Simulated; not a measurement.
BeSnN₂:
```yaml
crystal:
  lattice:
    - [1.64671, 0.95073, 5.24040]
    - [-1.64671, 0.95073, 5.24040]
    - [0.00000, -1.90145, 5.24040]
  atoms:
    - { symbol: Sn, position: [0.50000, 0.50000, 0.50000] }
    - { symbol: Be, position: [0.00000, 0.00000, 0.00000] }
    - { symbol: N, position: [0.90311, 0.90311, 0.90311] }
    - { symbol: N, position: [0.09689, 0.09689, 0.09689] }
```

Relaxed with r²SCAN.

Q: Give charges and volumes of the independent atoms from Bader basins, the unnamed program at the r²SCAN level (PAW).

A: 

```json
[
 {"atom": "Sn1", "Bader charge (e)": "+2.24", "Bader volume (Å³)": "11.3"},
 {"atom": "Be2", "Bader charge (e)": "+1.70", "Bader volume (Å³)": "2.3"},
 {"atom": "N3", "Bader charge (e)": "-1.97", "Bader volume (Å³)": "17.8"}
]
```

Space group R-3m. The start of the workflow was typed in or built on a structure type; neither database checked (COD, Materials Project) lists it. Its standing as an ambient phase is unchecked. The cell was relaxed with r²SCAN under the symmetry of its start; whether a distortion lowers the energy is not shown. Spin–orbit coupling is left out wherever it is not named.

Potentials: the earlier of the program's two PAW sets. The files were generated under PBE; for other functionals the program regenerates the frozen cores, and for LDA and PBEsol the local potential too.
